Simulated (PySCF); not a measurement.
**What different calculations give for C2H3AuN (SMILES C[N+]#[C-]->[Au], multiplicity 2)**

```csv
quantity,value,level,conditions
dipole moment,5.53 D,"B3LYP/def2-TZVPD, PySCF",[1]
dipole moment,5.41 D,"PBE/def2-TZVPD, PySCF",[1]
dipole moment,5.61 D,"PBE0/def2-TZVPD, PySCF",[1]
mean static polarisability,83.4 bohr³,"B3LYP/def2-TZVPD, PySCF",[1]
mean static polarisability,84.4 bohr³,"PBE/def2-TZVPD, PySCF",[1]
mean static polarisability,83.7 bohr³,"PBE0/def2-TZVPD, PySCF",[1]
```

[1] gas phase, geometry B3LYP-D3(BJ)/def2-SVP, bent at the carbon bound to gold and not a minimum of the energy.

Read each number with its level of theory.
